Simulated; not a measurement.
Here is the system:

TeO$_{2}$:
```yaml
crystal:
  lattice:
    - [4.43441, 0.00000, 0.00000]
    - [0.00000, 4.88378, 0.00000]
    - [0.00000, 0.00000, 8.78168]
  atoms:
    - { symbol: Te, position: [0.38143, 0.03235, 0.60250] }
    - { symbol: Te, position: [0.11857, 0.96765, 0.10250] }
    - { symbol: Te, position: [0.88143, 0.46765, 0.39750] }
    - { symbol: Te, position: [0.61857, 0.53235, 0.89750] }
    - { symbol: O, position: [0.77393, 0.14321, 0.53986] }
    - { symbol: O, position: [0.72607, 0.85679, 0.03986] }
    - { symbol: O, position: [0.27393, 0.35679, 0.46014] }
    - { symbol: O, position: [0.22607, 0.64321, 0.96014] }
    - { symbol: O, position: [0.17069, 0.75321, 0.27508] }
    - { symbol: O, position: [0.32931, 0.24679, 0.77508] }
    - { symbol: O, position: [0.67069, 0.74679, 0.72492] }
    - { symbol: O, position: [0.82931, 0.25321, 0.22492] }
```

This is the r²SCAN-relaxed structure. Cartesian axes are those of the cell as given.

Task: All from DFT-r²SCAN with PAW potentials, unless another level is named. Estimate the electron effective mass.

Result: 0.48, 0.79, 0.93 mₑ (principal values).

Task: Give the smallest direct gap on the standard path.

Result: 3.72 eV.

Task: What about the HSE06 gap on the r²SCAN cell?

Result: 4.26 eV.

Task: And the valence-band maximum?

Result: on the Γ–X line, 23 % of the way from Γ (k = -0.115, 0.000, 0.000 in fractions of the reciprocal vectors).

Task: Next, the conduction-band minimum?

Result: off the standard path, at k = (0.365, 0.312, 0.000) in fractions of the reciprocal vectors.

Space group P2_12_12_1. The first step of the workflow began from a Materials Project structure, measured or hypothetical; the Crystallography Open Database files this formula in space group No. 19, but the cells were not matched. Whether it is the stable phase at ambient conditions was not checked. The cell was relaxed with r²SCAN under the symmetry of its start; its stability against distortions is not shown here. Spin–orbit coupling is left out wherever it is not named.

Potentials: the earlier of the program's two PAW sets.
